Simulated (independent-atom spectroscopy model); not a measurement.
## Microprobe k-ratios of Pr₂SO₂

Material: Pr₂SO₂, density 6.002 g/cm³ (from a DFT-relaxed cell). k-ratios are calculated against notional pure-element standards by Monte Carlo with 8000 tracks; absorption is included, secondary fluorescence is not, and H to Be give no line. Absorption of lines under 1 keV comes from tables that are poor there, so their k-ratios are uncertain by tens of per cent; lines near an edge of the matrix are ill-defined too.

Input settings:

```yaml
task: "epma"
elements: ["Pr", "S", "O"]
counts: [2, 1, 2]
density: 6.002   # g/cm^3
beam_energy: 10.0   # keV
take_off_angle: 52.5   # deg
```

Beam 10 keV at normal incidence, take-off angle 52.5°.

```csv
line,mass share (%),k-ratio,k / mass fraction,escaping fraction,mean depth (nm)
Pr Lα,81.5,0.733,0.90,0.98,97
S Kα,9.3,0.101,1.09,0.85,140
O Kα,9.3,0.0898,0.97,0.59,160
```

Run: 0.59 s of CPU time on 1 thread of Intel(R) Xeon(R) Processor @ 2.60GHz (shared host), peak memory 0.87 GiB. The time includes the standards where they had not yet been cached.
